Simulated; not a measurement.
## MgCd5Se6 and its competing phases

Computed with an electronic-structure code, DFT PBE, scalar-relativistic, plane waves, PAW. All cells share a 420 eV cutoff and Γ-centred k meshes spaced at most about 0.3 Å⁻¹ (about 0.25 or finer for metals, 2π included). No spin polarisation.

Formation energies are uncorrected and refer to the elements' standard structures at the same level.

All energies are static (0 K, no zero-point motion). The reference form of Se is held partly by dispersion forces, which this level lacks.

The competitors are the elements and 14 reference phases of this chemical system (from databases or known types, among them CdSe, CdSe2, Mg15Cd, Mg2Cd, Mg3Cd, Mg5Cd, Mg7Cd, MgCd), relaxed at the same level; other known phases may be missing.

The candidate was reached from: Mg and Cd ordered on rock salt sites.

```
CELL_PARAMETERS angstrom
4.03215 0.00000 0.00000
0.00000 4.03215 0.00000
0.00000 0.00000 17.13611
ATOMIC_POSITIONS crystal
Mg 0.50000 0.50000 0.00000
Cd 0.00000 0.00000 0.83515
Cd 0.00000 0.00000 0.16485
Cd 0.50000 0.50000 0.33150
Cd 0.00000 0.00000 0.50000
Cd 0.50000 0.50000 0.66850
Se 0.00000 0.00000 0.00000
Se 0.50000 0.50000 0.16243
Se 0.00000 0.00000 0.33186
Se 0.50000 0.50000 0.50000
Se 0.00000 0.00000 0.66814
Se 0.50000 0.50000 0.83757
```

Problem. Where does it stand against these competitors?

Solution. Not stable. Its formation energy is -0.603 eV/atom. The lowest competing mixture at this composition is this:

| phase | space group | source | share of atoms | ΔE_f (eV/atom) |
| --- | --- | --- | --- | --- |
| CdSe | F-43m (No. 216) | Materials Project | 0.8333 | -0.633 |
| MgSe | P6_3mc (No. 186) | Materials Project | 0.1667 | -1.261 |

The mixture lies at -0.738 eV/atom, and the candidate lies 135 meV/atom above it (134 meV/atom from unrounded values). The candidate matches no cell in the subsets of the Crystallography Open Database and the Materials Project at hand. It is metastable at best. Whether it is a true minimum wasn't tested by phonons.
